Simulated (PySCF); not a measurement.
A molecule has these computed properties:

```
Property                                                                                               Value
------------------------------------------------------------------------------------------------  ----------
mean static polarisability (PBE0/def2-TZVPD, PySCF; gas phase, geometry PBE-D3(BJ)/def2-TZVP)     50.7 bohr³
dipole moment (PBE/def2-TZVPD, PySCF; gas phase, geometry PBE-D3(BJ)/def2-TZVP)                       0.00 D
dipole moment (ωB97X/def2-TZVPD, PySCF; gas phase, geometry B3LYP-D3(BJ)/def2-TZVP)                   0.00 D
orbital gap (PBE/def2-TZVPD, PySCF; gas phase, geometry PBE-D3(BJ)/def2-TZVP)                        5.12 eV
orbital gap (ωB97X/def2-TZVPD, PySCF; gas phase, geometry B3LYP-D3(BJ)/def2-TZVP)                   11.78 eV
mean static polarisability (ωB97X/def2-TZVPD, PySCF; gas phase, geometry B3LYP-D3(BJ)/def2-TZVP)  50.3 bohr³
highest occupied level (PBE0/def2-TZVPD, PySCF; gas phase, geometry PBE-D3(BJ)/def2-TZVP)           -9.19 eV
mean static polarisability (PBE/def2-TZVPD, PySCF; gas phase, geometry PBE-D3(BJ)/def2-TZVP)      53.9 bohr³
dipole moment (PBE0/def2-TZVPD, PySCF; gas phase, geometry PBE-D3(BJ)/def2-TZVP)                      0.00 D
```

Task: To which candidate do these values belong?
A) CH3Zn+ (SMILES [CH3][Zn+])
B) Cl2Zn (SMILES [Cl][Zn][Cl])
C) Cl3Si (SMILES Cl[Si](Cl)Cl, multiplicity 2)
D) OZn (SMILES [O]=[Zn])

Result: B, Cl2Zn (SMILES [Cl][Zn][Cl]). The others differ: CH3Zn+ (SMILES [CH3][Zn+]) has highest occupied level -14.77 eV (PBE0/def2-TZVPD, PySCF; gas phase, geometry r2SCAN-D4/def2-TZVP) and mean static polarisability 34.7 bohr³ (PBE/def2-TZVPD, PySCF; gas phase, geometry B3LYP-D3(BJ)/def2-TZVP); Cl3Si (SMILES Cl[Si](Cl)Cl, multiplicity 2) has dipole moment 0.54 D (PBE/def2-TZVPD, PySCF; gas phase, geometry ωB97X-D3(BJ)/def2-SVP) and mean static polarisability 72.6 bohr³ (PBE/def2-TZVPD, PySCF; gas phase, geometry ωB97X-D3(BJ)/def2-SVP); OZn (SMILES [O]=[Zn]) has dipole moment 6.00 D (PBE0/def2-TZVPD, PySCF; gas phase, geometry PBE0-D3(BJ)/def2-TZVPD) and dipole moment 5.39 D (PBE/def2-TZVPD, PySCF; gas phase, geometry PBE0-D3(BJ)/def2-TZVPD).
